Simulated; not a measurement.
A relaxed cell of GaCo (Pm-3m (No. 221)), relaxed on a k-mesh at least as fine as the one used below. Method: PBEsol (plane waves to 420 eV, PAW, scalar-relativistic). Γ-centred k-mesh 11×11×11 on the run's cell (coarser than for final values), Fermi–Dirac smearing 0.05 eV.

```xyz
2
Lattice="2.8400 0.0000 0.0000 0.0000 2.8400 0.0000 0.0000 0.0000 2.8400" Properties=species:S:1:pos:R:3 pbc="T T T"
Ga     1.4200     1.4200     1.4200
Co     0.0000     0.0000     0.0000
```

The atoms are displaced by (Å):

```
atom     ux      uy     uz
----  -----  ------  -----
Ga1   0.089   0.154  0.590
Co2   0.085  -0.155  0.028
```

Task: What forces (eV/Å) and pressure result?

Result: 
```csv
atom,Fx,Fy,Fz
Ga1,-0.10,-5.13,-5.19
Co2,0.10,5.13,5.19
```

Pressure +41.5 GPa.

Task: Estimate the energy cost of the displacement in the harmonic approximation and compare with the calculation.

Result: For a harmonic well ΔE = −½ Σ F·u = 2.251 eV a cell, or 1126 meV/atom. The calculated energy relative to the undisplaced cell is +0.93 eV/atom, so anharmonic terms matter at this amplitude.

No spin polarisation in the result: the starting moments vanished. A magnetic state may lie lower.

The run that gave the undisplaced cell could not lose the symmetry of its start; a randomly shaken copy of 2 atoms returns to this structure.
